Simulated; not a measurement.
An input:

Input:
```yaml
crystal:
  lattice:
    - [1.4404426374, -6.5391707143, 0.0]
    - [1.4404426374, 6.5391707143, 0.0]
    - [0.0, 0.0, 2.7897251236]
  atoms:
    - { symbol: Si, position: [0.0, 0.0, 0.0] }
    - { symbol: Os, position: [0.3671032479, 0.6328967521, 0.5] }
    - { symbol: Os, position: [0.6328967521, 0.3671032479, 0.5] }
    - { symbol: B, position: [0.2118383113, 0.7881616887, 0.0] }
    - { symbol: B, position: [0.7881616887, 0.2118383113, 0.0] }
kpoints:
  mp_grid: { grid: [14, 14, 15] }
hamiltonian:
  xc: r2scan
  pseudopotentials: { paw: { folder: ./paw }, kind: paw }
scf:
  occupations: { method: gaussian, width: 0.05 }
relax:
  f_tol: 0.002
  max_steps: 60
  cell: { stress_tol: 0.03 }
output: { eigenvalues: true }
```

Question: How many symmetry operations and irreducible k-points will the run report?

Answer: 8 operations, 456 of 2940 k-points.

Question: With a cutoff of 500 eV, how many plane waves at Γ?

Answer: 1341.

It took roughly 5 core-minutes on shared server cores.

Space group Cmmm. The start of the workflow was typed in or built on a structure type; neither database checked (COD, Materials Project) lists it. Its standing as an ambient phase is unchecked. The r²SCAN relaxation kept the symmetry of its start; whether a distortion lowers the energy is not shown. No spin polarisation was allowed. Its formation energy is positive at this level, so the cell may be metastable or incomplete. Scalar-relativistic: spin–orbit coupling is off unless named, which matters more the heavier the elements.

Potentials: the earlier of the program's two PAW sets. The files were generated under PBE; for other functionals the program regenerates the frozen cores, and for LDA and PBEsol the local potential too.

The program is a plane-wave DFT code.
